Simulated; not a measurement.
## Magnets with a net moment: moment density against ordering temperature

Candidates compared on computed values. A working magnet needs a large saturation polarisation and a Curie temperature well above its operating point.

The yardstick is hcp Co. Operating temperature 450 K. The collinear order of each row was imposed and found stable against small rotations, which does not prove it the lowest.

### Data

Methods, by column: net moment, T_C, mean-field T_C: PBEsol, couplings at constrained moments, classical spins; volume per atom: cell as filed or relaxed beforehand, not relaxed at this level.

Model: μ₀M_s = μ₀μ_B × moment/V = 11.65 T × moment/V; ceiling (μ₀M_s)²/4μ₀ = 198.9 × (μ₀M_s)²; reduced temperature by the Tyablikov value (over 1: not ordered).

```csv
crystal,net moment (μB/atom),V (Å³/atom),"T_C, Tyablikov (K)","T_C, mean field (K)",μ₀M_s (T),energy-product ceiling (kJ/m³),T/T_C
MnSi (P2₁3),0.43,11.27,95,250,0.444,39,4.74
hcp Ni,0.62,10.57,450,560,0.683,93,1.00
"hcp Co, reference",1.59,10.64,1400,1800,1.741,600,0.32
CoPt (P4/mmm),1.12,13.36,650,880,0.977,190,0.69
```

No claim is made that these are known or stable phases: hcp Ni. Magnetic states: MnSi ferromagnetic, as set for this run; hcp Ni ferromagnetic, as set for this run; hcp Co ferromagnetic, as set for this run; CoPt ferromagnetic, as set for this run. Cells under pressure at the level used (negative: too large): MnSi −2 GPa, hcp Ni −3 GPa, hcp Co −6 GPa, CoPt −7 GPa. Spin–orbit coupling is left out unless named.

### Worked example

Arithmetic for MnSi:

μ₀M_s = 11.65 × 0.43/11.27 = 0.444 T; energy-product ceiling: 198.9 × 0.444² = 39 kJ/m³; T/T_C: 450/95 = 4.74.

### Result

By saturation polarisation (highest first): hcp Co (1.741 ± 0.072), CoPt (0.977 ± 0.040), hcp Ni (0.683 ± 0.028), MnSi (0.444 ± 0.018). The ± follows from allowances picked for this note (net moment 4 %, volume per atom 1 %), carried to first order and added in quadrature; ≈ joins neighbours closer than their two ± added in quadrature. On this figure 0 of 3 candidates do clearly better than the reference.

Pareto front for high saturation polarisation and high T_C: hcp Co (1.741, 1400). The reference is on the front.

### Caveats

Moments are for 0 K. Mean field overestimates T_C; couplings of metals are not converged in the k mesh. The energy-product ceiling also needs a large anisotropy, which is not computed here. Rows were sampled with a lean to familiar crystals, related or not, whatever their agreement with measurement; tables with many equal figures were not kept. Limits of the draw: over 0.05 μB an atom. As a rule kept out of such tables: 4f compounds, cells found unstable in the tests at hand, cells close to a higher symmetry, and runs set to a pressure or over 12 % in volume from the crystal's fullest run.
